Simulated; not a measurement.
SnGe (CsCl type, Pm-3m) at seven volumes, DFT-PBEsol with PAW potentials, scaled uniformly. One row is withheld.

| V (Å³/atom) | P (GPa) |
|---|---|
| 20.054 | 7.67 |
| 20.715 | ? |
| 21.376 | 2.14 |
| 22.037 | 0.00 |
| 22.698 | -1.88 |
| 23.359 | -3.40 |
| 24.020 | -4.60 |

**Question.** Fit the shown pressures and predict the withheld one.

**Answer.** P = (3/2)B₀(x^(7/2) − x^(5/2))[1 + (3/4)(B′ − 4)(x − 1)] with x = (V₀/V)^(2/3). Least squares on the six rows gives V₀ = 22.027 Å³/atom, B₀ = 65.6 GPa, B′ = 4.69. At V = 20.715, x = 1.0418 and P = 4.65 GPa. The run itself gave 4.68 GPa.

A made-up cell: these elements were put on the sites of a structure type; neither database checked (COD, Materials Project) lists it. Its standing as an ambient phase is unchecked. The cell was relaxed with PBEsol under the symmetry of its start. At this level the phase is mechanically unstable. Scalar-relativistic: spin–orbit coupling is off unless named, which matters more the heavier the elements.

Potentials: the earlier of the program's two PAW sets. The files were generated under PBE; for other functionals the program regenerates the frozen cores, and for LDA and PBEsol the local potential too.
